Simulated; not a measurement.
Given:

SrHfO3:
```
SrHfO3
1.0
    4.10580     0.00000     0.00000
    0.00000     4.10580     0.00000
    0.00000     0.00000     4.10580
Sr Hf O
1 1 3
Direct
  0.50000   0.50000   0.50000
  0.00000   0.00000   0.00000
  0.00000   0.50000   0.00000
  0.50000   0.00000   0.00000
  0.00000   0.00000   0.50000
```

This is the PBEsol-relaxed structure.

Task: All from PBEsol (plane waves, PAW), unless another level is named. Predict the HSE06 gap on the PBEsol cell.

Result: 5.38 eV.

Task: Give the electron effective mass with spin–orbit coupling, band 1 of 2 at the edge.

Result: 0.75 along [100], 0.58 along [110], 0.49 along [111] (mₑ).

Task: What about the smallest direct gap on the standard path?

Result: 3.90 eV.

Space group Pm-3m (cubic perovskite). The workflow started from a Materials Project entry (that database holds measured and hypothetical structures alike); the Crystallography Open Database files this formula in space group No. 221, but the cells were not matched. Whether it is the stable phase at ambient conditions was not checked. Symmetry was held in the PBEsol relaxation; whether a distortion lowers the energy is not shown. No spin polarisation was allowed. Scalar-relativistic: spin–orbit coupling is off unless named, which matters more the heavier the elements.

Potentials: the later of the program's two PAW sets.
